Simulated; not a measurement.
Consider the following.

NbSiO:
```
CELL_PARAMETERS angstrom
      3.28218     0.00000     0.00000
      0.00000     3.28218     0.00000
      0.00000     0.00000     6.94003
ATOMIC_POSITIONS crystal
  Nb 0.00000 0.50000 0.70155
  Nb 0.50000 0.00000 0.29845
  Si 0.00000 0.00000 0.00000
  Si 0.50000 0.50000 0.00000
  O  0.50000 0.00000 0.60885
  O  0.00000 0.50000 0.39115
```

This is the PBE-relaxed structure.

**Question.** All from plane-wave PAW PBE, unless another level is named. Estimate the electronic character.

**Answer.** metallic (no gap).

**Question.** Give the formation energy from the elements (no fitted shifts).

**Answer.** -1.07 eV/atom.

**Question.** Give the density of states at the Fermi level.

**Answer.** 0.73 states/eV per atom (mean over ±0.08 eV).

Space group P4/nmm. The start of the workflow was typed in or built on a structure type; neither database checked (COD, Materials Project) lists it. Whether it is the stable phase at ambient conditions was not checked. The PBE relaxation kept the symmetry of its start; its stability against distortions is not shown here. The workflow began spin-polarised and lost its moments. The references are the lowest solids computed at this level, not always the standard phases (solids in place of the gases). Scalar-relativistic: spin–orbit coupling is off unless named, which matters more the heavier the elements.

Potentials: the earlier of the program's two PAW sets.
